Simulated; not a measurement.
## Is this Sn4Te stable against decomposition?

Level of theory: DFT PBE, scalar-relativistic, plane waves, PAW. All cells share a 420 eV cutoff and Γ-centred k meshes spaced at most about 0.3 Å⁻¹ (about 0.25 or finer for metals, 2π included). No spin polarisation.

Formation energies are uncorrected and refer to the elements' standard structures at the same level. The references include grey tin.

These are static total energies at zero pressure. Spin–orbit coupling, which can matter for Te, is left out. The reference form of Te is held partly by dispersion forces, which this level lacks.

The competitors are the elements and 3 reference phases of this chemical system (from databases or known types: Sn3Te, SnTe, SnTe3), relaxed at the same level; other known phases may be missing.

The candidate was reached from: random cell.

```
Sn Te
1.0
     6.44007    0.00000    0.00000
    -3.22003    5.57726    0.00000
     0.00000    0.00000    6.01649
Sn Te
4 1
Direct
  0.50000 0.00000 0.00000
  0.00000 0.50000 0.00000
  0.50000 0.50000 0.00000
  0.00000 0.00000 0.50000
  0.00000 0.00000 0.00000
```

Q: Is it stable, and against what?

A: Not stable. Its formation energy is 0.527 eV/atom. The lowest competing mixture at this composition is this:

| phase | space group | source | share of atoms | ΔE_f (eV/atom) |
| --- | --- | --- | --- | --- |
| Sn | - | element | 0.6000 | 0.000 |
| SnTe | Fm-3m (No. 225) | Materials Project | 0.4000 | -0.288 |

The mixture lies at -0.115 eV/atom, and the candidate lies 0.64 eV/atom above it. The candidate matches no cell in the subsets of the Crystallography Open Database and the Materials Project at hand. The margin is far too high for a likely synthesis.
